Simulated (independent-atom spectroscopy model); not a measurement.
# X-ray reflectivity of Nb₂O₅ / SiC

Calculated: specular X-ray reflectivity by Parratt recursion with Névot-Croce roughness and Henke factors; no beam divergence or background; θ is the grazing angle of incidence, not 2θ. Photon energy 10000 eV; layers from the top.

| layer | density (g/cm³) | thickness (nm) | roughness of its top (nm) |
| --- | --- | --- | --- |
| Nb₂O₅ | 4.47 | 5.84 | 1 |
| SiC | 3.21 | substrate | 0.52 |

```tsv
θ (°)	log₁₀ R
0.1	-0.01
0.15	-0.02
0.2	-0.05
0.25	-0.81
0.3	-1.23
0.35	-1.58
0.4	-1.91
0.45	-2.25
0.5	-2.62
0.55	-3.01
0.6	-3.43
0.65	-3.80
0.7	-3.99
0.75	-4.03
0.8	-4.05
0.85	-4.11
0.9	-4.22
0.95	-4.39
1	-4.61
1.05	-4.89
1.1	-5.26
1.15	-5.76
1.2	-6.54
1.25	-7.46
1.3	-6.62
1.35	-6.32
1.4	-6.22
1.45	-6.23
1.5	-6.32
1.55	-6.45
1.6	-6.62
1.65	-6.82
1.7	-7.02
1.75	-7.21
1.8	-7.36
1.85	-7.47
1.9	-7.55
1.95	-7.63
2	-7.72
2.05	-7.82
2.1	-7.94
2.15	-8.06
2.2	-8.18
2.25	-8.31
2.3	-8.44
2.35	-8.57
2.4	-8.69
2.45	-8.82
2.5	-8.94
```

The reflectivity stays below one half from 0.25° on. Away from its ends the grid shows 1 minimum deeper than 0.02 in log₁₀ R, and log₁₀ R is -8.9 at 2.5°.
